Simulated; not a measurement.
The end point of a relaxation of WSe₂ in a hypothetical framework structure, not its real layered one. Computed with PBEsol (plane waves to 420 eV, PAW, scalar-relativistic).

```xyz
12
Lattice="7.6116 0.0000 0.0000 -3.8058 6.5918 0.0000 0.0000 0.0000 12.3437" Properties=species:S:1:pos:R:3 pbc="T T T"
W      0.0000     4.3945     0.7631
W      3.8058     2.1973     6.9349
W      3.8058     2.1973    11.5806
W      0.0000     4.3945     5.4088
Se     0.0000     4.3945     3.0859
Se     3.8058     2.1973     9.2578
Se     3.8058     0.0000     0.0000
Se     1.9029     3.2959     6.1718
Se    -1.9029     3.2959     0.0000
Se     3.8058     0.0000     6.1718
Se     1.9029     3.2959     0.0000
Se    -1.9029     3.2959     6.1718
```

**Question.** Determine the symmetry and give the standard cell with its independent sites.

**Answer.** Space group P6₃/mmc (No. 194); a = b = 7.6116 Å, c = 12.3437 Å, α = β = 90.00°, γ = 120.00°

| atom | site | symmetry | x | y | z |
|---|---|---|---|---|---|
| W | 4f | 3m. | 0.3333 | 0.6667 | 0.0618 |
| Se | 2c | -6m2 | 0.3333 | 0.6667 | 0.2500 |
| Se | 6g | .2/m. | 0.5000 | 0.5000 | 0.5000 |

This is the AFLOW prototype A2B_hP12_194_cg_f (C10, as in SiO2).

**Question.** Give the shortest distances between elements (the closest pairs, up to four, under 3.6 Å).

**Answer.** Se–W 2.32 Å.

| Item | Result |
|---|---|
| Volume per atom | 51.61 Å³ |
| Density | 3.67 g/cm³ |
| Band gap | zero (metallic) |
| Density of states at the Fermi level | about 0.71 states/eV/atom (0.05 eV Fermi–Dirac broadening, 6×6×3 k-mesh) |

The run was not spin-polarised, so magnetic states were not tried.

The run could not lose the symmetry of its start.

The first start was generated by placing the elements on the sites of a structure type. Real WSe₂ (2H) has the same space group, P6₃/mmc (No. 194), but is a different structure: layers with W in trigonal prisms of Se, where here W has four Se neighbours in a β-tridymite-type framework.
